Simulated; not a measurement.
An input:

Input:
```yaml
crystal:
  lattice:
    - [-3.4731846548, 3.4731846548, 3.4731846548]
    - [3.4731846548, -3.4731846548, 3.4731846548]
    - [3.4731846548, 3.4731846548, -3.4731846548]
  atoms:
    - { symbol: Li, position: [0.0098880875, 0.5, 0.0] }
    - { symbol: Li, position: [0.5, 0.0, 0.5098880875] }
    - { symbol: Li, position: [0.0, 0.0098880875, 0.5] }
    - { symbol: Li, position: [0.9901119125, 0.9901119125, 0.9901119125] }
    - { symbol: Li, position: [0.4901119125, 0.4901119125, 0.4901119125] }
    - { symbol: Li, position: [0.0, 0.5098880875, 0.5] }
    - { symbol: Li, position: [0.5, 0.0, 0.0098880875] }
    - { symbol: Li, position: [0.5098880875, 0.5, 0.0] }
kpoints:
  mp_grid: { grid: [8, 8, 8] }
hamiltonian:
  xc: r2scan
  dispersion: d4
  pseudopotentials: { kind: paw }
scf:
  occupations: { method: gaussian, width: 0.1 }
relax:
  f_tol: 0.01
  max_steps: 60
  cell: { stress_tol: 0.008 }
output: { eigenvalues: true }
```

How many symmetry operations and irreducible k-points will the run report?

24 operations, 29 of 512 k-points.

With a cutoff of 500 eV, how many plane waves at Γ?

4213.

It took very roughly 50 core-seconds on shared server cores.

Space group I-43d (nearly bcc (W type)). The cell lies within 0.08 Å of space group Im-3m (bcc (W type)), so the lower symmetry may be a remainder of the relaxation. Symmetry was held in the r²SCAN+D4 relaxation. The pairwise dispersion correction was not fitted to metals.

Potentials: the later of the program's two PAW sets.

The program is a plane-wave DFT code.
